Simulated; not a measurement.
**Sr structure problem**

A model phase of Sr is cubic.

Simulated powder pattern, Cu Kα, λ = 1.54184 Å (kinematic, ideal powder, no thermal factors, no anomalous dispersion; the 18 strongest lines at most, above 1 %, up to 2θ = 90°):

```csv
2θ (°),I/Imax (%)
16.33,100
26.82,91
31.56,60
38.29,18
41.88,27
47.37,38
50.44,21
55.27,12
58.04,21
62.48,16
65.06,7.2
69.24,4.0
71.69,11
75.70,19
78.08,13
81.99,1.9
84.32,3.6
88.18,9.9
```

**Question.** Index the lines and give the lattice centring and cell parameters.

**Answer.** With 1/d² = (h² + k² + l²)/a², the values of sin²θ stand in the ratios 3 : 8 : 11 : 16 : 19 : 24 : 27 : 32 : 35 : 40 : 43 : 48 : 51 : 56 : 59 : 64 : 67 : 72. Centring F, a = 9.402 Å, b = 9.402 Å, c = 9.402 Å, α = 90.00°, β = 90.00°, γ = 90.00°. Lines: 16.33° (111), 26.82° (220), 31.56° (311), 38.29° (400), 41.88° (331), 47.37° (422), 50.44° (511)+(333), 55.27° (440), 58.04° (531), 62.48° (620), 65.06° (533), 69.24° (444), 71.69° (711)+(551), 75.70° (642), 78.08° (731)+(553), 81.99° (800), 84.32° (733), 88.18° (822)+(660). The structure behind the pattern has space group Fd-3m, origin choice 1 (No. 227); the lines alone need not fix it.

Cell and atoms are relaxed ones (PBEsol, not spin-polarised, no dispersion term). The cell is a decorated prototype, which may or may not be a known phase. Worked out with spglib and pymatgen to 0.01 Å.
